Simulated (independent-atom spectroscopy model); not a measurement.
# X-ray reflectivity of Cu / B₄C / Ga₂O₃ / ZnO / GaAs

Simulated: specular X-ray reflectivity by Parratt recursion with Névot-Croce roughness and Henke factors; no beam divergence or background; θ is the grazing angle of incidence, not 2θ. Photon energy 10000 eV; layers from the top.

```
layer  density (g/cm³)  thickness (nm)  roughness of its top (nm)
   Cu             8.87            2.13                       0.12
  B₄C             2.45            3.86                       0.32
Ga₂O₃             5.21            16.1                       0.57
  ZnO             4.91            7.45                       0.24
 GaAs             5.32       substrate                       0.42
```

```
θ (°)  log₁₀ R
 0.08    -0.03
 0.11    -0.04
 0.14    -0.05
 0.17    -0.07
  0.2    -0.10
 0.23    -0.16
 0.26    -0.96
 0.29    -1.61
 0.32    -1.43
 0.35    -1.65
 0.38    -1.42
 0.41    -1.36
 0.44    -1.45
 0.47    -1.51
  0.5    -1.53
 0.53    -1.58
 0.56    -1.63
 0.59    -1.69
 0.62    -1.78
 0.65    -1.90
 0.68    -1.99
 0.71    -2.02
 0.74    -2.10
 0.77    -2.25
  0.8    -2.38
 0.83    -2.43
 0.86    -2.47
 0.89    -2.56
 0.92    -2.65
 0.95    -2.71
 0.98    -2.76
 1.01    -2.81
 1.04    -2.83
 1.07    -2.86
  1.1    -2.93
 1.13    -3.03
 1.16    -3.07
 1.19    -3.08
 1.22    -3.14
 1.25    -3.27
```

The reflectivity stays below one half from 0.26° on. Away from its ends the grid shows 2 minima deeper than 0.02 in log₁₀ R, and log₁₀ R is -3.3 at 1.25°.
